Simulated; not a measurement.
**zincblende-structured YbO**

Computed with an electronic-structure code (plane waves, PAW, 420 eV cutoff): PBE, scalar-relativistic, no spin polarisation, Γ-centred 12×12×12 mesh, 0.05 eV Gaussian smearing. The datasets are the program's generated set soft_2.

```xyz
2
Lattice="0.0000 2.6119 2.6119 2.6119 0.0000 2.6119 2.6119 2.6119 0.0000" Properties=species:S:1:pos:R:3 pbc="T T T"
Yb    0.0000    0.0000    0.0000
O     1.3060    1.3060    1.3060
```

This is a trial structure; measured cells of the compound in the Crystallography Open Database are in space group Fm-3m (rock salt).

The cell is relaxed to zero pressure at this level.

The cell has space group F-43m (read at 0.01 Å). In it the stress is 0.00, 0.00, 0.00, 0.00, 0.00, 0.00 GPa and the largest force component 0.000 eV/Å. Each change below starts from this cell, without further relaxation. Stress is in GPa, positive in compression, in the order xx, yy, zz, yz, xz, xy; energies are counted from the cell above.

Q: One atom was moved along a Cartesian axis, and these forces appeared. Which atom, and about how far?
```
atom  Fx (eV/Å)     Fy      Fz
 Yb1      0.000  0.000  -0.797
  O2      0.000  0.000   0.797
```

A: Atom 1 (Yb) is moved by 0.12 Å along z; the energy changes by 47.8 meV per cell. Moving the other atom the opposite way is the same thing.

Q: One atom was moved along a Cartesian axis, and these forces appeared. Which atom, and about how far?
| atom | Fx (eV/Å) | Fy | Fz |
| --- | --- | --- | --- |
| Yb1 | -0.332 | 0.000 | 0.000 |
| O2 | 0.332 | 0.000 | 0.000 |

A: Atom 1 (Yb) is moved by 0.05 Å along x; the energy changes by 8.3 meV per cell. Moving the other atom the opposite way is the same thing.

Q: A single strain component, atoms carried along, gave the stress 0.04, 0.05, 0.05, -1.30, 0.00, 0.00. Which component, and about how large?

A: An engineering strain of 2 % in yz; the energy changes by 2.9 meV per cell.

Q: A single strain component, atoms carried along, gave the stress -3.38, -1.97, -1.97, 0.00, 0.00, 0.00. Which component, and about how large?

A: An engineering strain of 3 % in xx; the energy changes by 11.4 meV per cell.

Q: All atoms and the cell are disturbed at random:
```
CELL_PARAMETERS angstrom
-0.00471 2.62950 2.62168
2.62248 -0.02043 2.63740
2.59804 2.62078 0.00401
ATOMIC_POSITIONS crystal
Yb 0.04580 0.95594 0.00239
O 0.20420 0.29406 0.24761
```
Give the energy change, the stress and the forces.

A: 346.6 meV per cell; stress 2.56, 1.65, 4.58, -5.45, 6.17, -2.41 GPa. The gap on the mesh goes from 0.21 eV to 0.12 eV (close to the smearing width).
```
atom  Fx (eV/Å)      Fy      Fz
 Yb1      1.466  -1.667   1.063
  O2     -1.466   1.667  -1.063
```

Q: All atoms and the cell are disturbed at random:
```xyz
2
Lattice="0.0211 2.6420 2.6594 2.6029 0.0221 2.6585 2.5705 2.6087 0.0545" Properties=species:S:1:pos:R:3 pbc="T T T"
Yb   -0.1275    0.0072   -0.1221
O     1.4261    1.3110    1.4652
```
Give the energy change, the stress and the forces.

A: 492.0 meV per cell; stress 6.06, 9.09, 5.82, -10.00, 4.05, -7.98 GPa. The gap on the mesh goes from 0.21 eV to 0.12 eV (close to the smearing width).
```tsv
atom	Fx (eV/Å)	Fy	Fz
Yb1	2.164	-1.630	1.975
O2	-2.164	1.630	-1.975
```

No spin–orbit coupling, a notable omission for heavy elements.

Timing: 7 timed runs behind this (PBE single point; inputs of 2 atoms) took 8.1 to 46 s of wall time each (median 21 s), on 2 threads of Arm Neoverse V1. Launch command: `dft run input.yaml --threads 2 --pin off --max-ram 2662MiB --backend cpu --events-out ev --progress --plain --runs-dir out`. The hosts were shared with other jobs. The program was a development build.
